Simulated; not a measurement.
PaS (rocksalt structure)

Level of theory: DFT, r²SCAN, scalar-relativistic, collinear spin; plane waves to 500 eV with PAW datasets, 10×10×10 k-mesh, Gaussian smearing of 0.05 eV. The datasets are the program's generated set soft_2.

```xyz
2
Lattice="0.0000 2.7517 2.7517 2.7517 0.0000 2.7517 2.7517 2.7517 0.0000" Properties=species:S:1:pos:R:3 pbc="T T T"
Pa    2.7517    2.7517    2.7517
S     0.0000    0.0000    0.0000
```

The cell was built from a prototype; rock salt is the usual structure of such lanthanide and actinide compounds.

Magnetic state: non-magnetic, site spin moments none.

The cell is relaxed to zero pressure at this level.

The cell has space group Fm-3m (read at 0.01 Å). In it the stress is 0.00, 0.00, 0.00, 0.00, 0.00, 0.00 GPa and the largest force component 0.000 eV/Å. Each change below starts from this cell, without further relaxation. Stress is in GPa, positive in compression, in the order xx, yy, zz, yz, xz, xy; energies are counted from the cell above and are free energies with the smearing's entropy, which match forces and stress in a metal.

What happens when atom 2 (S) is moved by 0.12 Å along y?

The energy changes by 71.2 meV per cell, and the force on it along the shift is -1.202 eV/Å (−F/u = 10.02 eV/Å²). Stress: 0.10, 2.28, 0.10, 0.00, 0.00, 0.00.
| atom | Fx (eV/Å) | Fy | Fz |
| --- | --- | --- | --- |
| Pa1 | 0.000 | 1.202 | 0.000 |
| S2 | 0.000 | -1.202 | 0.000 |
In a harmonic crystal the energy would rise by −½F·u = ½ × 10.02 × 0.12² eV = 72.1 meV, which matches.

All atoms and the cell are disturbed at random:
```xyz
2
Lattice="0.0539 2.7976 2.8051 2.7979 0.0331 2.8259 2.7734 2.7939 0.0576" Properties=species:S:1:pos:R:3 pbc="T T T"
Pa    2.7801    2.7750    2.8482
S     0.0325    0.0372   -0.0039
```
Give the energy change, the stress and the forces.

47.5 meV per cell; stress 0.20, -1.64, -3.18, -0.05, -0.05, -0.31 GPa. Spin moments: Pa 0.52 μB.
```tsv
atom	Fx (eV/Å)	Fy	Fz
Pa1	0.618	0.662	-0.054
S2	-0.618	-0.662	0.054
```

1 further change ended in another electronic state and is left out.

Spin–orbit coupling, which matters for such heavy elements, is left out. The run wasn't fully tested for a lower electronic state.

Time and hardware: 3 timed runs behind this (inputs of 2 atoms) took 30 s to 10 min of wall time each, on 2 threads (processor not recorded). The program was a development build.
